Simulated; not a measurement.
BeS in space group Pnma (No. 62; Be on 4c, S on 4c) at seven volumes, the unnamed program at the PBE level (PAW), shape and atoms relaxed at each. One row is withheld.

| V (Å³/atom) | P (GPa) |
|---|---|
| 20.240 | 0.34 |
| 20.907 | ? |
| 21.574 | 0.07 |
| 22.241 | 0.00 |
| 22.909 | -0.04 |
| 23.576 | -0.08 |
| 24.243 | -0.11 |

Question: Fit the shown pressures and predict the withheld one.

Answer: P = (3/2)B₀(x^(7/2) − x^(5/2))[1 + (3/4)(B′ − 4)(x − 1)] with x = (V₀/V)^(2/3). Least squares on the six rows gives V₀ = 22.260 Å³/atom, B₀ = 2.1 GPa, B′ = 11.83. At V = 20.907, x = 1.0427 and P = 0.19 GPa. The run itself gave 0.16 GPa. The cell shapes were relaxed to a stress tolerance of 0.05 GPa, so a difference this small says nothing about the equation of state, and B₀ and B′ are rough.

The cell is a constructed one: a structure type filled with these elements; neither database checked (COD, Materials Project) lists it. COD files the formula under space group No. 216, so this cell is another polymorph or a model. Whether it is the stable phase at ambient conditions was not checked. The PBE relaxation kept the symmetry of its start; whether a distortion lowers the energy is not shown. A crystal of weakly bound layers computed without a dispersion correction: the cell and the soft elastic constants depend strongly on that.

Potentials: the later of the program's two PAW sets.
